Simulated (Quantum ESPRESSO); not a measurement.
Field gradients of SiO$_{2}$ from PBE PAW (JTH datasets; density from pw.x of a modified build of Quantum ESPRESSO, gradients reconstructed from it by a script). The input of pw.x:

```
&CONTROL
  calculation = 'scf'
  prefix = 'x'
  pseudo_dir = './pseudo'
  outdir = './out'
  tprnfor = .true.
/
&SYSTEM
  ibrav = 0
  nat = 12
  ntyp = 2
  ecutwfc = 45
  ecutrho = 180
  occupations = 'fixed'
  nbnd = 36
/
&ELECTRONS
  conv_thr = 1e-11
/
ATOMIC_SPECIES
Si 28.085 Si.GGA_PBE-JTH.UPF
O 15.999 O.GGA_PBE-JTH.UPF
CELL_PARAMETERS angstrom
   -4.367225000000     4.367225000000     2.501915000000
    4.367225000000    -4.367225000000     2.501915000000
    4.367225000000     4.367225000000    -2.501915000000
ATOMIC_POSITIONS crystal
Si     0.408700000000     0.906700000000     0.852440000000
Si     0.093300000000     0.945740000000     0.502000000000
Si     0.054260000000     0.556260000000     0.147560000000
Si     0.443740000000     0.591300000000     0.498000000000
O      0.755930000000     0.190720000000     0.022610000000
O      0.809280000000     0.831890000000     0.565210000000
O      0.168110000000     0.733320000000     0.977390000000
O      0.266680000000     0.244070000000     0.434790000000
O      0.328390000000     0.628610000000     0.292240000000
O      0.371390000000     0.663630000000     0.699780000000
O      0.336370000000     0.036150000000     0.707760000000
O      0.963850000000     0.671610000000     0.300220000000
K_POINTS automatic
5 5 5 0 0 0
```
The geometry is a computed Materials Project entry, not a measured one. It is SiO2 in I-4; whether this form has been observed was not checked. Stability against distortions was not tested. Forces on the atoms reach 0.12 eV/Å at this level.

Vzz is the sum of three terms, each taken along its main axis: the smooth valence density, the ions (nucleus and frozen core) with the augmentation charges of all other spheres, and the all-electron minus smooth density in the atom's own sphere. The split hangs on the datasets.  Cores are frozen. Against all-electron runs on small test molecules, this scheme's |Vzz| missed by −6 % on Si, −2 to +6 % on O.

```tsv
site	smooth valence density	ions and other spheres	own sphere	Vzz (a.u.)
Si (atoms 1, 2, 3, 4)	0.069	-0.061	?	?
O1 (atoms 5, 6, 7, 8)	-0.474	0.723	?	?
O2 (atoms 9, 10, 11, 12)	-0.442	0.683	?	?
```

Task: Some entries are withheld; supply them.

Result: 
- Si (atoms 1, 2, 3, 4), own sphere: 0.052
- Si (atoms 1, 2, 3, 4), Vzz (a.u.): 0.060
- O1 (atoms 5, 6, 7, 8), own sphere: 0.697
- O1 (atoms 5, 6, 7, 8), Vzz (a.u.): 0.947
- O2 (atoms 9, 10, 11, 12), own sphere: 0.679
- O2 (atoms 9, 10, 11, 12), Vzz (a.u.): 0.921
